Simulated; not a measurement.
**Question.** Each is relaxed and computed with plane-wave PAW PBEsol. Which is the only metal?
A. ZnCu2GeS4, I-4 (Pearson symbol tI16)
B. FeBiO3, P4mm (Fe on 1a, Bi on 1b, O on 1a, O on 2c)
C. GeSe2, I-42d (Ge on 4a, Se on 8d)
D. Fe3Ge2, P-6m2 (Fe on 2g, Fe on 1e, Ge on 1f, Ge on 1c)

**Answer.** D, Fe3Ge2, P-6m2 (Fe on 2g, Fe on 1e, Ge on 1f, Ge on 1c). Fe3Ge2: metal; ZnCu2GeS4: gap 0.60 eV (direct); GeSe2: gap 1.34 eV (indirect); FeBiO3: gap 0.41 eV. Spin orders computed, not proven ground states: Fe3Ge2, P-6m2 (Fe on 2g, Fe on 1e, Ge on 1f, Ge on 1c) ferromagnetic; FeBiO3, P4mm (Fe on 1a, Bi on 1b, O on 1a, O on 2c) antiferromagnetic. Not the usual ambient phase: FeBiO3, P4mm (Fe on 1a, Bi on 1b, O on 1a, O on 2c). Standing as an ambient phase not checked: Fe3Ge2, P-6m2 (Fe on 2g, Fe on 1e, Ge on 1f, Ge on 1c); GeSe2, I-42d (Ge on 4a, Se on 8d). All cells were relaxed under the symmetry of their starts (and spin orders); stability against distortions was not tested throughout. Rows with no word on spin ran without spin polarisation. No Hubbard U is applied. Spin–orbit coupling is left out wherever it is not named.

Potentials: the later of the program's two PAW sets.
